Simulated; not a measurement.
With PBEsol (plane waves, PAW), GaN in the tetragonal phase (P4_2/mnm; Ga on 4g, N on 4f) relaxes to a = 5.470 Å, c = 3.183 Å. Against the elements it lies at -0.52 eV/atom, with no fitted shifts.

The Kohn–Sham gap is 1.87 eV (smallest direct gap 1.88 eV). The valence maximum lies on the M–Γ line, 89 % of the way from M and the conduction minimum at Γ. HSE06 on the same cell gives 3.18 eV. Gap from PBEsol with spin–orbit coupling: 1.87 eV. The electron mass is 0.17 mₑ (isotropic). The hole mass is 0.42, 1.7, 1.9 mₑ (principal values).

The bulk modulus is 174 GPa. The relaxed-ion elastic constants in GPa are C11 = 261, C12 = 122, C13 = 117, C33 = 369, C44 = 85.1, C66 = 96.0. The elastic constants imply a Debye temperature near 564 K. Perturbation theory gives ε∞ = 5.73 (xx = yy), 5.70 (zz). Letting the ions move raises it to ε0 = 10.7 (xx = yy), 8.94 (zz). Born charges are Ga +2.63, N -2.63 e. The phonon dispersion is stable (no imaginary branch). Without the LO–TO term the highest mode at Γ lies at 90.5 meV.

The start of the workflow was typed in or built on a structure type; neither database checked (COD, Materials Project) lists it. It is not the phase usual at ambient conditions (space group No. 186, 216). Symmetry was held in the PBEsol relaxation. The references are the lowest solids computed at this level, not always the standard phases (solids in place of the gases). Scalar-relativistic: spin–orbit coupling is off unless named, which matters more the heavier the elements.

Potentials: the later of the program's two PAW sets.
